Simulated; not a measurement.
Ge3N4 in space group Fd-3m (No. 227; Ge on 16c, Ge on 8b, N on 32e) at seven volumes, DFT-LDA with PAW potentials, atoms relaxed at each in a fixed cubic cell. One row is withheld.

```json
[
 {"V (Å³/atom)": "8.846", "P (GPa)": "29.15", "gap on the k-mesh (eV)": "2.51"},
 {"V (Å³/atom)": "9.138", "P (GPa)": "?", "gap on the k-mesh (eV)": "?"},
 {"V (Å³/atom)": "9.429", "P (GPa)": "8.13", "gap on the k-mesh (eV)": "2.27"},
 {"V (Å³/atom)": "9.721", "P (GPa)": "0.00", "gap on the k-mesh (eV)": "2.17"},
 {"V (Å³/atom)": "10.013", "P (GPa)": "-6.85", "gap on the k-mesh (eV)": "2.07"},
 {"V (Å³/atom)": "10.304", "P (GPa)": "-12.61", "gap on the k-mesh (eV)": "1.81"},
 {"V (Å³/atom)": "10.596", "P (GPa)": "-17.44", "gap on the k-mesh (eV)": "1.46"}
]
```

Fit the shown pressures and predict the withheld one.

P = (3/2)B₀(x^(7/2) − x^(5/2))[1 + (3/4)(B′ − 4)(x − 1)] with x = (V₀/V)^(2/3). Least squares on the six rows gives V₀ = 9.721 Å³/atom, B₀ = 248 GPa, B′ = 4.68. At V = 9.138, x = 1.0421 and P = 17.73 GPa. The run itself gave 17.76 GPa.

Do the same for the gap.

A parabola in y = ln(V/V₀) gives E_g = 2.19 + (-5.6)y + (-27)y² eV; at y = -0.0618 that is 2.44 eV. The run gave 2.39 eV, so one smooth curve does not hold; the edges may move to other bands or points.

The cell was relaxed with LDA under the symmetry of its start; phonons on a q-mesh show no instability. Scalar-relativistic: spin–orbit coupling is off unless named, which matters more the heavier the elements.

Potentials: the later of the program's two PAW sets.
